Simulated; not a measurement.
A starting guess for SrTiS2:

```xyz
4
Lattice="3.4200 0.0000 0.0000 -1.7100 2.9618 0.0000 0.0000 0.0000 7.2086" Properties=species:S:1:pos:R:3 pbc="T T T"
S      1.7100     0.9873     5.8095
Ti     0.0000     0.0000     0.0000
S      0.0000     1.9745     1.3991
Sr     0.0000     0.0000     3.6043
```

Q: What pressure and largest force component does r²SCAN+D4 in a plane-wave PAW code find here?

A: 9.8 GPa and 1.16 eV/Å.

Q: Cell and atoms are relaxed under the start's symmetry. What changes?

A: The volume grows by 11.5 % and the energy changes by -143 meV/atom; space group P-3m1. Structure at the end of this first relaxation, on a coarse k-mesh:
```xyz
4
Lattice="3.7250 0.0000 0.0000 -1.8625 3.2260 0.0000 0.0000 0.0000 6.7726" Properties=species:S:1:pos:R:3 pbc="T T T"
S      1.8625     1.0753     5.3753
Ti     0.0000     0.0000     0.0000
S      0.0000     2.1506     1.3973
Sr     0.0000     0.0000     3.3863
```

A made-up cell: these elements were put on the sites of a structure type; neither database checked (COD, Materials Project) lists it. Its standing as an ambient phase is unchecked. The cell was relaxed with r²SCAN+D4 under the symmetry of its start; whether a distortion lowers the energy is not shown. No spin polarisation was allowed.

Potentials: the later of the program's two PAW sets.
